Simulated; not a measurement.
Computed properties of Ag2S

Ag2S:
Space group Fm-3m (No. 225); a = b = c = 6.090 Å, α = β = γ = 90.00°

```json
[
 {"atom": "Ag", "site": "8c", "symmetry": "-43m", "x": "0.2500", "y": "0.2500", "z": "0.2500"},
 {"atom": "S", "site": "4a", "symmetry": "m-3m", "x": "0.0000", "y": "0.0000", "z": "0.0000"}
]
```
(The calculation used a cell of 3 atoms; values per cell refer to that cell.)

Space group Fm-3m (No. 225), anti-fluorite; conventional cell a = b = c = 6.090 Å, α = β = γ = 90.00°.

Method: DFT-PBEsol with PAW potentials. The cell and atoms are relaxed at this level. Other levels are named where they apply.

### Cell and energy

```yaml
volume_per_atom: 18.82 Å³
density: 7.29 g/cm³
Formation energy from the elements (no fitted shifts): 2.2 kJ/mol of atoms
```

### Electronic structure

```yaml
electronic_character: metallic (no gap)
Density of states at the Fermi level: 0.03 states/eV per atom (mean over ±0.08 eV)
Gap with spin–orbit coupling: about 0.04 eV on the mesh and path
```

### Mechanics

```yaml
Bulk modulus (Birch–Murnaghan fit): 821 kbar
Pressure derivative B′: 5.2
Elastic constants (relaxed ions, GPa): C11 = 91.1, C12 = 77.5, C44 = 15.1
mechanical_stability: stable (all eigenvalues of C positive)
hill_bulk_and_shear_moduli: 82.0 and 11.0 GPa
Young's modulus: 31.5 GPa
Poisson's ratio: 0.44
debye_temperature_from_the_elastic_constants: 156 K
```

### Charges

```yaml
bader_charges: Ag +0.32, S -0.64 e
```

The first step of the workflow began from a Materials Project structure, measured or hypothetical; the Crystallography Open Database copy checked does not list it. COD files the formula under space group No. 4, 14. Its standing as an ambient phase is unchecked. Symmetry was held in the PBEsol relaxation; its stability against distortions is not shown here. The run is not spin-polarised. A small band overlap can be real or an error of a semilocal functional. As this level gives no gap, shear constants depend on the k-mesh and smearing (Fermi–Dirac, 0.1 eV here). The references are the lowest solids computed at this level, not always the standard phases. Scalar-relativistic: spin–orbit coupling is off unless named, which matters more the heavier the elements.

Potentials: the later of the program's two PAW sets.
